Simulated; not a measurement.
# Notes on Cs$_{2}$C$_{2}$Se

```
CELL_PARAMETERS angstrom
2.89654 5.01696 0.00000
-2.89655 5.01696 0.00000
0.00000 0.00000 5.45726
ATOMIC_POSITIONS crystal
Cs 0.33330 0.33340 0.27360
Cs 0.66670 0.66660 0.72640
Se 0.00000 0.00000 0.00000
C 0.00000 0.00000 0.38110
C 0.00000 0.00000 0.61890
```

The numbers come from plane-wave PAW DFT: PBE, no spin polarisation, 420 eV, 5×5×5 Γ-centred k points, fermi-dirac occupations (width 0.0225 eV). Nothing was relaxed.

Stress: The pressure is 1.1 GPa (compression positive), so with the atoms held at these fractions the cell would first expand; the forces are large, so a full relaxation may end otherwise. The principal stresses -1.2, -1.2, 5.8 GPa differ, so its shape would change too.
Electronic structure: The gap is 1.18 eV, direct at the points sampled. A semilocal functional usually gives too small a gap.
Formation energy: 0.14 eV an atom against the elements' usual phases (free molecules for gases, crystals otherwise, with no correction for O₂ or N₂), so at this geometry it isn't bound against them. Relaxing would lower it.
Forces: The largest is on C4 (and as large on other atoms): 3.58 eV/Å, components (0.00, 0.00, 3.58). It makes 0° with the line to a nearest neighbour, C5 at 1.30 Å, pointing towards it.

Origin: a known structure type with other elements, at an estimated volume, so it need not be a known compound. Caveats: atoms or cell far from equilibrium.

Time and hardware: the run behind this (5 atoms in its input) took 52 s of wall time on one thread (processor not recorded). The program was a development build.
